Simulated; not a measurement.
Given:

TbAs:
```cif
data_AsTb
_chemical_formula_sum 'Tb1 As1'
_space_group_name_H-M_alt 'P 1'
_space_group_IT_number 1
_cell_length_a 4.06614
_cell_length_b 4.06614
_cell_length_c 4.06614
_cell_angle_alpha 60.000
_cell_angle_beta 60.000
_cell_angle_gamma 60.000
loop_
_space_group_symop_operation_xyz
  'x, y, z'
loop_
_atom_site_label
_atom_site_type_symbol
_atom_site_fract_x
_atom_site_fract_y
_atom_site_fract_z
_atom_site_occupancy
Tb1 Tb 0.50000 0.50000 0.50000 1
As1 As 0.00000 0.00000 0.00000 1
```
Starting moments (μB, in the order of the atoms Tb As): 5.9 0.0.

This is the PBEsol-relaxed structure.

Question: All from the unnamed program at the PBEsol level (PAW), unless another level is named. Estimate the electronic character.

Answer: metallic (no gap).

Question: What about the density of states at the Fermi level?

Answer: 1.5 states/eV per atom (mean over ±0.08 eV).

Space group Fm-3m (rock salt). The workflow started from an entry of the Crystallography Open Database (COD). Its standing as an ambient phase is unchecked. The PBEsol relaxation kept the symmetry of its start; whether a distortion lowers the energy is not shown. The final state is ferromagnetic, the only order run, not a proven ground state. The cell computed holds one magnetic atom, so no antiferromagnetic order was within reach. The 4f shell is in the valence, and the state reached may lie above the lowest one. No Hubbard U is applied. Spin–orbit coupling is left out wherever it is not named.

Potentials: the later of the program's two PAW sets.
